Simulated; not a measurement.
A run. Input:

Input:
```yaml
crystal:
  lattice:
    - [-2.2704542476, 3.6618687383, 3.7170705316]
    - [2.2704542476, -3.6618687383, 3.7170705316]
    - [2.2704542476, 3.6618687383, -3.7170705316]
  atoms:
    - { symbol: Ca, position: [0.1985894493, 0.4485894493, 0.75] }
    - { symbol: Ca, position: [0.8014105507, 0.5514105507, 0.25] }
    - { symbol: Zn, position: [0.7729443836, 0.8362087956, 0.9367355881] }
    - { symbol: Zn, position: [0.2270556164, 0.1637912044, 0.0632644119] }
    - { symbol: Zn, position: [0.3994732075, 0.8362087956, 0.5632644119] }
    - { symbol: Zn, position: [0.6005267925, 0.1637912044, 0.4367355881] }
kpoints:
  mp_grid: { grid: [11, 11, 11] }
hamiltonian:
  xc: r2scan
  pseudopotentials: { kind: paw }
scf:
  occupations: { method: gaussian, width: 0.1 }
relax:
  f_tol: 0.01
  max_steps: 60
  cell: { stress_tol: 0.008 }
output: { eigenvalues: true }
```

Output (shortened):

```
Pseudopotential: Ca, paw, valence charge 10
Pseudopotential: Zn, paw, valence charge 12
Functional definition: r2SCAN
Crystal: 6 atoms, lattice volume = 123.616 Å³
Basis set: ecut = 500 eV, 3161 PW (Γ), exchange–correlation on 180×180×180 points (64 copies of the dense FFT grid, shifted against one another)
Bands: 41, of which v1, the nominal top of the filled ones, is band 34 counted from 1 (33 counted from 0)
Symmetry: 8 space group operations
Space group: Imma (ITA 74), of the structure as read, at distance tolerance 5.0e-5 Å
k-points: 216 of 1331
SCF iter   1: F=—  HF=-16947.910516 eV  |F-HF|=—  |Δ(HF+E_count)|=         —  Δρ=1.62e-2  dr2=2.35e-1  dr2_τ=8.44e-3  ethr=1.77e-3  ⟨swp⟩=9.6  Hψ=41103  notcnv=0
preconditioner: auto → Kerker (q_TF=auto, 2.470 Å⁻¹)
SCF iter   2: F=—  HF=-16947.964468 eV  |F-HF|=—  |Δ(HF+E_count)|=   5.40e-2  Δρ=3.23e-3  dr2=2.73e-2  dr2_τ=8.47e-4  ethr=3.45e-4  ⟨swp⟩=2.5  Hψ=17465  notcnv=0  defer=368
SCF iter   3: F=—  HF=-16947.953100 eV  |F-HF|=—  |Δ(HF+E_count)|=   1.14e-2  Δρ=3.34e-3  dr2=2.63e-2  dr2_τ=1.07e-4  ethr=4.01e-5  ⟨swp⟩=2.0  Hψ=14169  notcnv=0  defer=368
SCF iter   4: F=—  HF=-16947.947612 eV  |F-HF|=—  |Δ(HF+E_count)|=   5.49e-3  Δρ=1.28e-3  dr2=5.90e-3  dr2_τ=4.85e-5  ethr=3.86e-5  ⟨swp⟩=2.2  Hψ=10390  notcnv=0  defer=368
SCF iter   5: F=—  HF=-16947.946432 eV  |F-HF|=—  |Δ(HF+E_count)|=   1.18e-3  Δρ=3.72e-4  dr2=4.84e-4  dr2_τ=5.68e-6  ethr=8.68e-6  ⟨swp⟩=3.0  Hψ=15984  notcnv=0  defer=368
SCF iter   6: F=—  HF=-16947.946353 eV  |F-HF|=—  |Δ(HF+E_count)|=   7.92e-5  Δρ=1.21e-4  dr2=2.50e-5  dr2_τ=3.82e-7  ethr=7.12e-7  ⟨swp⟩=2.3  Hψ=13380  notcnv=0  defer=357
SCF iter   7: F=—  HF=-16947.946294 eV  |F-HF|=—  |Δ(HF+E_count)|=   5.93e-5  Δρ=1.93e-5  dr2=8.78e-7  dr2_τ=1.38e-8  ethr=3.68e-8  ⟨swp⟩=2.0  Hψ=15310  notcnv=0  defer=357
SCF iter   8: F=—  HF=-16947.946294 eV  |F-HF|=—  |Δ(HF+E_count)|=   1.99e-7  Δρ=6.54e-6  dr2=1.19e-7  dr2_τ=1.80e-9  ethr=1.29e-9  ⟨swp⟩=2.2  Hψ=14978  notcnv=0  defer=357
SCF iter   9: F=-16947.946294 eV  HF=-16947.946294 eV  |F-HF|=2.34e-9  |Δ(HF+E_count)|=   3.97e-8  Δρ=1.81e-6  dr2=8.05e-9  dr2_τ=2.16e-10  ethr=1.47e-10  ⟨swp⟩=10.2  Hψ=40605  notcnv=0
SCF 1 converged in 9 iterations: F = -16947.946294 eV  dr2 = 8.05e-9
relax step   1: F+E_penalty+E_count = -16947.94629388 eV  Δ(F+E_penalty+E_count) = +0.000e0 eV  max|allowed force component| = 5.009e-3 eV/Å  Δτ_max = 0.0000 Å  P = +0.030 GPa  Ω = 123.616 Å³  (9 SCF iters, dr2 threshold 1.00e-7 eV, accepted)
Crystal: 6 atoms, lattice volume = 123.688 Å³
iter 1 solved again at ethr=8.68e-9 eV; its pass at ethr=3.10e-3 eV (dr2=5.90e-6 eV) is discarded
SCF iter   1: F=—  HF=-16947.946225 eV  |F-HF|=—  |Δ(HF+E_count)|=         —  Δρ=7.89e-5  dr2=6.95e-6  dr2_τ=9.80e-5  ethr=8.68e-9  ⟨swp⟩=3.0  Hψ=43615  notcnv=0
preconditioner: auto → Kerker (q_TF=auto, 2.469 Å⁻¹)
SCF iter   2: F=—  HF=-16947.946298 eV  |F-HF|=—  |Δ(HF+E_count)|=   7.32e-5  Δρ=3.47e-5  dr2=2.83e-6  dr2_τ=6.86e-8  ethr=8.68e-9  ⟨swp⟩=2.0  Hψ=16271  notcnv=0
SCF iter   3: F=—  HF=-16947.946297 eV  |F-HF|=—  |Δ(HF+E_count)|=   5.62e-7  Δρ=2.41e-5  dr2=1.39e-6  dr2_τ=2.08e-8  ethr=4.16e-9  ⟨swp⟩=2.0  Hψ=15616  notcnv=0
SCF iter   4: F=—  HF=-16947.946297 eV  |F-HF|=—  |Δ(HF+E_count)|=   2.65e-7  Δρ=1.24e-5  dr2=1.18e-7  dr2_τ=1.09e-8  ethr=2.04e-9  ⟨swp⟩=2.1  Hψ=15626  notcnv=0
SCF iter   5: F=—  HF=-16947.946297 eV  |F-HF|=—  |Δ(HF+E_count)|=   1.73e-8  Δρ=2.85e-6  dr2=2.84e-8  dr2_τ=6.17e-10  ethr=1.74e-10  ⟨swp⟩=2.0  Hψ=15764  notcnv=0
SCF iter   6: F=-16947.946297 eV  HF=-16947.946297 eV  |F-HF|=5.93e-10  |Δ(HF+E_count)|=   3.73e-9  Δρ=9.54e-7  dr2=3.25e-9  dr2_τ=6.04e-11  ethr=8.04e-12  ⟨swp⟩=2.8  Hψ=34759  notcnv=0
SCF 2 converged in 6 iterations: F = -16947.946297 eV  dr2 = 3.25e-9
relax step   2: F+E_penalty+E_count = -16947.94629689 eV  Δ(F+E_penalty+E_count) = -3.009e-6 eV  max|allowed force component| = 2.396e-3 eV/Å  Δτ_max = 0.0009 Å  P = -0.003 GPa  Ω = 123.688 Å³  energy of the carried Pulay correction = -1.256e-5 eV  (6 SCF …
Crystal: 6 atoms, lattice volume = 123.688 Å³
iter 1 solved again at ethr=2.00e-8 eV; its pass at ethr=3.10e-3 eV (dr2=1.36e-5 eV) is discarded
SCF iter   1: F=—  HF=-16947.946372 eV  |F-HF|=—  |Δ(HF+E_count)|=         —  Δρ=1.27e-6  dr2=3.18e-9  dr2_τ=4.54e-10  ethr=2.00e-8  ⟨swp⟩=3.1  Hψ=66979  notcnv=0
preconditioner: auto → Kerker (q_TF=auto, 2.469 Å⁻¹)
SCF iter   2: F=—  HF=-16947.946311 eV  |F-HF|=—  |Δ(HF+E_count)|=   6.13e-5  Δρ=1.28e-6  dr2=2.49e-9  dr2_τ=5.65e-11  ethr=4.67e-12  ⟨swp⟩=3.3  Hψ=21985  notcnv=0
SCF iter   3: F=—  HF=-16947.946311 eV  |F-HF|=—  |Δ(HF+E_count)|=  4.37e-10  Δρ=4.82e-7  dr2=9.25e-10  dr2_τ=1.12e-11  ethr=3.67e-12  ⟨swp⟩=2.1  Hψ=14211  notcnv=0
SCF iter   4: F=—  HF=-16947.946311 eV  |F-HF|=—  |Δ(HF+E_count)|=  1.46e-11  Δρ=2.63e-7  dr2=1.34e-10  dr2_τ=7.27e-12  ethr=1.36e-12  ⟨swp⟩=2.0  Hψ=15779  notcnv=0
SCF iter   5: F=—  HF=-16947.946311 eV  |F-HF|=—  |Δ(HF+E_count)|=  4.37e-11  Δρ=1.16e-7  dr2=4.13e-11  dr2_τ=4.64e-12  ethr=1.00e-12  ⟨swp⟩=1.0  Hψ=8856  notcnv=0
SCF iter   6: F=-16947.946311 eV  HF=-16947.946311 eV  |F-HF|=7.28e-12  |Δ(HF+E_count)|=  1.46e-11  Δρ=2.35e-8  dr2=1.20e-12  dr2_τ=2.14e-13  ethr=1.00e-12  ⟨swp⟩=4.3  Hψ=41439  notcnv=0
SCF 3 converged in 6 iterations: F = -16947.946311 eV  dr2 = 1.20e-12
relax step   3: F+E_penalty+E_count = -16947.94631061 eV  Δ(F+E_penalty+E_count) = -1.372e-5 eV  max|allowed force component| = 2.394e-3 eV/Å  Δτ_max = 0.0000 Å  P = -0.002 GPa  Ω = 123.688 Å³  stress off target by 7.66e-3 GPa  SCF on the basis re-selected at …
basis re-selected at this cell: Δ(F+E_penalty+E_count) = -1.372e-5 eV, ΔP = +0.000 GPa vs the last step
the relaxation is at rest under the 8 symmetry operations that the run kept from its start: a minimum is not shown …
SCF converged after 6 iterations
Free energy (F): -16947.946311 eV
Harris-Foulkes:  -16947.946311 eV  (|F-HF|=7.28e-12)
Internal energy: -16947.931648 eV  (E = F + TS)
E sigma→0 (E₀):  -16947.938979 eV
Entropy (-TS):   -0.014663 eV (-2.444 meV/atom)
Fermi energy:    8.627619 eV
--- Per-component energies (eV) ---
  E_band       = -190.962532
  E_kinetic    = 1077.993116
  E_local      = -8464.984546  (includes V_loc(G=0)·N_el)
  E_nonlocal   = 2573.001783
  E_hartree    = 3459.519907
  E_xc         = -772.057991
  E_vxc        = -607.884105  (∫ρ·V_xc dr)
  E_paw        = -9104.554969  (= ΣΔE_a)
  E_vpaw       = -1724.935898  (= ΣTr[D̂ρ^β])
  E_aug_tail   = -0.000202  (compensation charges beyond the density's cutoff)
  E_vtau       = 36.807466  (kinetic-family band-sum trace: ∫τ·v_τ [+ j·A + Jᵃ·Aᵃ] dr)
  E_ewald      = -5715.676940
  E_core_change = -1.171805  (= ΣΔE_core)
  E_smearing   = -0.014663  (= −TS)
  E_closure    = 0.000000  (closes the sum)
  Σ components = -16947.946311   (vs F -16947.946311, Δ=0.00e0)
  [band-id]    e_kinetic+e_local+e_nonlocal+2·e_hartree+e_vxc+e_vpaw+e_augmentation_tail+e_vtau = -190.962573   (vs E_band -190.962532, Δ=-4.06e-5)
--- Forces (eV/Å), atoms counted from 1 ---
  atom   1  Ca     0.00000000     0.00000000     0.00159020
  atom   2  Ca     0.00000000     0.00000000    -0.00159020
  atom   3  Zn     0.00000000    -0.00043318    -0.00239383
  atom   4  Zn     0.00000000     0.00043318     0.00239383
  atom   5  Zn     0.00000000     0.00043318    -0.00239383
  atom   6  Zn     0.00000000    -0.00043318     0.00239383
  max |Σ_I F_I| component: 0.00e0 eV/Å
--- Stress (GPa, compression-positive) ---
       -0.007657       0.000000       0.000000
        0.000000      -0.001899       0.000000
        0.000000       0.000000       0.002519
  P = ⅓ Tr σ = -0.0023 GPa (-0.023 kbar)
--- Band table (eV; the first three rows and the last of 216) ---
  k-point 0: bands = ["-34.2236", "-34.2058", "-14.4326", "-14.4093", "-14.3628", "-14.3607", "-14.3364", "-14.3053", "0.3444", "0.9629", "0.9971", "0.9972", "1.0542", "1.0664", "1.0959", "1.1174", "1.1835", "1.2647", "1.2899", "1.3247", "1.3430", "1.3734", …
  k-point 1: bands = ["-34.2231", "-34.2061", "-14.4322", "-14.4075", "-14.3720", "-14.3535", "-14.3379", "-14.3074", "0.4235", "0.9700", "0.9719", "0.9850", "1.0747", "1.0785", "1.0938", "1.1054", "1.1639", "1.2669", "1.2921", "1.2940", "1.3591", "1.3828", …
  k-point 2: bands = ["-34.2219", "-34.2070", "-14.4309", "-14.4029", "-14.3823", "-14.3479", "-14.3419", "-14.3131", "0.6321", "0.9298", "0.9696", "0.9991", "1.0684", "1.0744", "1.0950", "1.0989", "1.1617", "1.2569", "1.2696", "1.3041", "1.3502", "1.4531", …
  k-point 215: bands = ["-34.2146", "-34.2145", "-14.4462", "-14.4307", "-14.3804", "-14.3525", "-14.3234", "-14.2904", "0.8840", "0.9442", "0.9470", "0.9650", "1.0716", "1.0814", "1.1344", "1.1544", "1.1769", "1.2158", "1.3243", "1.3557", "1.3760", "1.3985", …
--- Relaxed structure (2 steps of the walk, 2 accepted, 1 SCFs on fresh bases) ---
  F+E_penalty+E_count = -16947.94631061 eV   max|allowed force component| = 2.394e-3 eV/Å   (the final SCF, on the basis selected at the relaxed cell)
  cell:  # Å, volume = 123.6877 Å³
    - [-2.2707823231366895, 3.6636360740607072, 3.716879835106088]
    - [2.2707823231366895, -3.6636360740607072, 3.716879835106088]
    - [2.2707823231366895, 3.6636360740607072, -3.716879835106088]
  atoms:
    - { symbol: Ca, position: [0.19846703226519047, 0.4484670322651905, 0.7499999999999999] }
    - { symbol: Ca, position: [0.8015329677348093, 0.5515329677348094, 0.24999999999999994] }
    - { symbol: Zn, position: [0.7728591451996535, 0.8361549932374184, 0.936704151962235] }
    - { symbol: Zn, position: [0.22714085480034646, 0.16384500676258162, 0.06329584803776492] }
    - { symbol: Zn, position: [0.39945084127518327, 0.8361549932374184, 0.5632958480377648] }
    - { symbol: Zn, position: [0.6005491587248166, 0.1638450067625816, 0.4367041519622351] }
```

Cost: around 3 core-minutes (rough) on shared cores.

The workflow started from a Materials Project entry (that database holds measured and hypothetical structures alike); the Crystallography Open Database copy checked does not list it. Whether it is the stable phase at ambient conditions was not checked. The cell was relaxed with r²SCAN under the symmetry of its start; whether a distortion lowers the energy is not shown.

Potentials: the later of the program's two PAW sets.

The program is a plane-wave DFT code.
